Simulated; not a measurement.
Unnamed-code input:

Unnamed-code input:
```yaml
crystal:
  lattice:
    - [2.1544679068, 1.2438826259, 10.3568602158]
    - [-2.1544679068, 1.2438826259, 10.3568602158]
    - [0.0, -2.4877652519, 10.3568602158]
  atoms:
    - { symbol: Bi, position: [0.60709511, 0.60709511, 0.60709511] }
    - { symbol: Bi, position: [0.39290489, 0.39290489, 0.39290489] }
    - { symbol: Te, position: [0.2173564464, 0.2173564464, 0.2173564464] }
    - { symbol: Te, position: [0.7826435536, 0.7826435536, 0.7826435536] }
    - { symbol: Se, position: [0.0, 0.0, 0.0] }
kpoints:
  mp_grid: { grid: [8, 8, 8] }
  band_path:
    path:
      - [[0.0, 0.0, 0.0], [0.5, 0.5, 0.5], [0.82371696, 0.17628304, 0.5]]  # Γ-T-H_2
      - [[0.5, -0.17628304, 0.17628304], [0.5, 0.0, 0.0], [0.0, 0.0, 0.0], [0.33814152, -0.33814152, 0.0]]  # H_0-L-Γ-S_0
      - [[0.66185848, 0.0, 0.33814152], [0.5, 0.0, 0.5], [0.0, 0.0, 0.0]]  # S_2-F-Γ
      - [VBM, CBM]
    npoints: 16
hamiltonian:
  xc: r2scan
  dispersion: d4
  pseudopotentials: { kind: paw }
scf:
  n_extra_bands: 10
  convergence: { dr2_threshold: 0.0000000001 }
  occupations: { method: fixed }
checkpoint: { write: static.run }
output:
  forces: true
  stress: true
  eigenvalues: true
  cutoff_correction: 700 eV
  dos:
    e_range: [-15.0, 12.0]
    de: 0.05
    nscf_kmesh: { grid: [11, 11, 11] }
    projected: { site_lists: { cell: [Bi, Se, Te] } }
```

Output (shortened):

```
basis.fft_grid_basis auto: the FFT boxes are laid along the combinations [[1, 0, -1], [0, 1, -1], [0, 0, 1]] of the cell's own vectors, 4.309, 4.309 and 10.651 …
Pseudopotentials: kind: paw
Pseudopotential: Bi, paw, valence charge 15
Pseudopotential: Te, paw, valence charge 16
Pseudopotential: Se, paw, valence charge 16
Functional definition: r2SCAN
Crystal: 5 atoms, lattice volume = 166.532 Å³
Basis set: ecut = 500 eV, 4219 PW (Γ), FFT grids on a1−a3, a2−a3, a3, exchange–correlation on 128×128×320 points (64 copies of the dense FFT grid, shifted against one another)
Bands: 49, of which v1, the nominal top of the filled ones, is band 39 counted from 1 (38 counted from 0)
Symmetry: 12 space group operations
Space group: R-3m (ITA 166), of the structure as read, at distance tolerance 5.5e-5 Å
k-points: 65 of 512
PAW frozen core: Bi, regenerated for the run's functional
PAW frozen core: Te, regenerated for the run's functional
PAW frozen core: Se, regenerated for the run's functional
Initial wavefunctions: pseudopotential atomic-orbital guess
Eigensolver: davidson
Functional: x = r2scan, c = r2scan; τ floored in thin density (d = 2e-4 eV/Å³)
SCF iter   1: F=—  HF=-44292.343056 eV  |F-HF|=—  |Δ(HF+E_count)|=         —  Δρ=3.73e-3  dr2=3.30e-2  dr2_τ=8.29e-3  ethr=1.77e-3  ⟨swp⟩=4.9  Hψ=11049  notcnv=0  defer=478
all-band conjugate gradients solve this SCF's bands
preconditioner: auto → Resta (q_TF=auto, 2.404 Å⁻¹)
SCF iter   2: F=—  HF=-44292.355013 eV  |F-HF|=—  |Δ(HF+E_count)|=   1.20e-2  Δρ=1.93e-3  dr2=6.55e-3  dr2_τ=2.48e-4  ethr=4.24e-5  ⟨swp⟩=2.7  Hψ=6433  notcnv=0  defer=516
SCF iter   3: F=—  HF=-44292.355947 eV  |F-HF|=—  |Δ(HF+E_count)|=   9.34e-4  Δρ=6.64e-4  dr2=1.34e-3  dr2_τ=3.87e-5  ethr=8.40e-6  ⟨swp⟩=3.5  Hψ=5700  notcnv=0  defer=516
SCF iter   4: F=—  HF=-44292.356061 eV  |F-HF|=—  |Δ(HF+E_count)|=   1.14e-4  Δρ=3.17e-4  dr2=4.68e-4  dr2_τ=4.67e-6  ethr=1.71e-6  ⟨swp⟩=2.1  Hψ=4033  notcnv=0  defer=515
SCF iter   5: F=—  HF=-44292.356068 eV  |F-HF|=—  |Δ(HF+E_count)|=   6.67e-6  Δρ=1.14e-4  dr2=2.61e-5  dr2_τ=3.87e-7  ethr=6.00e-7  ⟨swp⟩=1.6  Hψ=3219  notcnv=0  defer=475
SCF iter   6: F=—  HF=-44292.356079 eV  |F-HF|=—  |Δ(HF+E_count)|=   1.09e-5  Δρ=3.32e-5  dr2=2.05e-6  dr2_τ=4.67e-8  ethr=3.35e-8  ⟨swp⟩=2.0  Hψ=3585  notcnv=0  defer=302
SCF iter   7: F=—  HF=-44292.356136 eV  |F-HF|=—  |Δ(HF+E_count)|=   5.69e-5  Δρ=6.92e-6  dr2=9.20e-8  dr2_τ=4.39e-9  ethr=2.63e-9  ⟨swp⟩=2.0  Hψ=3909  notcnv=0  defer=254
SCF iter   8: F=—  HF=-44292.356136 eV  |F-HF|=—  |Δ(HF+E_count)|=   3.47e-8  Δρ=1.60e-6  dr2=3.57e-9  dr2_τ=7.68e-11  ethr=1.18e-10  ⟨swp⟩=2.0  Hψ=5532  notcnv=0  defer=254
SCF iter  10: F=-44292.356136 eV  HF=-44292.356136 eV  |F-HF|=2.91e-11  |Δ(HF+E_count)|=  1.38e-10  Δρ=7.69e-8  dr2=1.87e-11  dr2_τ=1.76e-13  ethr=1.00e-12  ⟨swp⟩=16.1  Hψ=19462  notcnv=0
SCF 1 converged in 10 iterations: F = -44292.356136 eV  dr2 = 1.87e-11
NSCF: frozen V_eff on 32 k-points
NSCF: frozen V_eff on 32 k-points
NSCF: frozen V_eff on 32 k-points
NSCF: frozen V_eff on 32 k-points
NSCF: frozen V_eff on 5 k-points
NSCF: frozen V_eff on 27 k-points
NSCF: frozen V_eff on 16 k-points
NSCF: frozen V_eff on 7 k-points
NSCF: frozen V_eff on 3 k-points
NSCF: frozen V_eff on 3 k-points
NSCF: frozen V_eff on 132 k-points
NSCF: frozen V_eff on 146 k-points
SCF converged after 10 iterations
Free energy (F): -44292.356136 eV
Harris-Foulkes:  -44292.356136 eV  (|F-HF|=2.91e-11)
Internal energy: -44292.356136 eV  (E = F + TS)
E sigma→0 (E₀):  -44292.356136 eV
Estimated correction to a cutoff of 700 eV: -0.003073 eV
Fermi energy:    8.354091 eV
--- Per-component energies (eV) ---
  E_band       = -1207.053873
  E_kinetic    = 1078.872662
  E_local      = -8710.837930  (includes V_loc(G=0)·N_el)
  E_nonlocal   = -90.318848
  E_hartree    = 4142.109858
  E_xc         = -611.161153
  E_vxc        = -642.602623  (∫ρ·V_xc dr)
  E_paw        = -32674.257574  (= ΣΔE_a)
  E_vpaw       = -1166.676878  (= ΣTr[D̂ρ^β])
  E_aug_tail   = -0.000836  (compensation charges beyond the density's cutoff)
  E_vtau       = 40.290869  (kinetic-family band-sum trace: ∫τ·v_τ [+ j·A + Jᵃ·Aᵃ] dr)
  E_ewald      = -7426.549599
  E_disp       = -0.768750  (pairwise vdW)
  E_core_change = 0.556035  (= ΣΔE_core)
  E_smearing   =  0.000000  (= −TS)
  E_closure    =  0.000000  (closes the sum)
  Σ components = -44292.356136   (vs F -44292.356136, Δ=0.00e0)
  [band-id]    e_kinetic+e_local+e_nonlocal+2·e_hartree+e_vxc+e_vpaw+e_augmentation_tail+e_vtau = -1207.053868   (vs E_band -1207.053873, Δ=4.84e-6)
--- Forces (eV/Å), atoms counted from 1 ---
  atom   1  Bi     0.00000000     0.00000000    -0.00249614
  atom   2  Bi     0.00000000     0.00000000     0.00249614
  atom   3  Te     0.00000000     0.00000000     0.00202552
  atom   4  Te     0.00000000     0.00000000    -0.00202552
  atom   5  Se     0.00000000     0.00000000     0.00000000
  max |Σ_I F_I| component: 8.67e-19 eV/Å
--- Stress (GPa, compression-positive) ---
        0.007101       0.000000       0.000000
        0.000000       0.007101       0.000000
        0.000000       0.000000      -0.006483
  P = ⅓ Tr σ = 0.0026 GPa (0.026 kbar)
  The stress holds the Pulay correction. Without it, at fixed plane waves, as pw.x and ABINIT print it: P = -0.0154 GPa
  The stress includes an estimate of the error left by incomplete SCF convergence (largest component  0.0000 GPa …
--- Band table (eV; the first three rows and the last of 65) ---
  k-point 0: bands = ["-39.6434", "-39.6416", "-39.6416", "-39.6278", "-39.6278", "-28.8866", "-28.8866", "-28.8855", "-28.8855", "-28.8772", "-28.8772", "-28.8767", "-28.8767", "-28.8727", "-28.8726", "-15.4894", "-15.4894", "-15.4868", "-15.4868", "-15.4775", "-15.4757", "-15.4739", "-15.4739", "-15.4697", "-15.4697", "-5.9315", "-4.6704", "-3.8362", "-0.6156", "-0.2234", "6.2682", "6.3139", "6.3139", "6.4339", "7.0426", "7.0426", "7.4893", "7.4893", "8.3541", "8.9446", "9.6821", "9.6821", "10.6898", "10.9654", "10.9654", "14.5817", "15.0473", "15.3116", "15.3116"]
  k-point 1: bands = ["-39.6434", "-39.6416", "-39.6416", "-39.6278", "-39.6277", "-28.8866", "-28.8864", "-28.8855", "-28.8853", "-28.8773", "-28.8773", "-28.8768", "-28.8766", "-28.8725", "-28.8724", "-15.4912", "-15.4880", "-15.4871", "-15.4845", "-15.4766", "-15.4757", "-15.4742", "-15.4737", "-15.4708", "-15.4696", "-5.8012", "-4.5345", "-3.7507", "-0.7094", "-0.3788", "5.3963", "5.6758", "5.9891", "6.2999", "6.9878", "7.1462", "7.2995", "7.4456", "7.7515", "9.7376", "10.1232", "10.3196", "10.7013", "11.0166", "11.2623", "13.9957", "14.4950", "15.4412", "15.4716"]
  k-point 2: bands = ["-39.6434", "-39.6417", "-39.6416", "-39.6278", "-39.6277", "-28.8865", "-28.8860", "-28.8856", "-28.8848", "-28.8776", "-28.8773", "-28.8769", "-28.8764", "-28.8722", "-28.8721", "-15.4962", "-15.4918", "-15.4825", "-15.4799", "-15.4792", "-15.4751", "-15.4734", "-15.4715", "-15.4692", "-15.4689", "-5.4314", "-4.1504", "-3.5291", "-1.1261", "-0.7513", "4.3520", "5.0325", "5.2853", "5.4787", "6.4204", "6.6782", "7.2869", "7.3336", "7.8332", "9.6389", "10.4697", "10.7026", "11.2411", "11.4837", "12.4613", "13.1138", "14.8176", "15.2610", "16.1075"]
  k-point 64: bands = ["-39.6434", "-39.6416", "-39.6416", "-39.6278", "-39.6278", "-28.8866", "-28.8866", "-28.8855", "-28.8855", "-28.8772", "-28.8772", "-28.8767", "-28.8767", "-28.8727", "-28.8726", "-15.4894", "-15.4894", "-15.4868", "-15.4868", "-15.4775", "-15.4757", "-15.4739", "-15.4739", "-15.4697", "-15.4697", "-5.9101", "-4.8048", "-3.6297", "-1.1053", "0.2270", "5.7517", "6.3076", "6.3076", "7.1490", "7.1654", "7.1654", "7.3298", "7.3298", "7.8249", "9.3338", "9.9031", "9.9031", "10.5936", "10.7323", "10.7323", "14.4625", "15.0459", "15.0459", "15.2791"]
  band table: 49 of 49 bands, residual norms ≤ 1.0e-3 eV
```

Cost: very roughly 4 core-minutes on shared cores.

The first step of the workflow began from a Materials Project structure, measured or hypothetical; the Crystallography Open Database copy checked does not list it. Its standing as an ambient phase is unchecked. The r²SCAN+D4 relaxation kept the symmetry of its start; its stability against distortions is not shown here. Spin–orbit coupling is left out wherever it is not named.

Potentials: the later of the program's two PAW sets.

The unnamed code is a plane-wave DFT program.
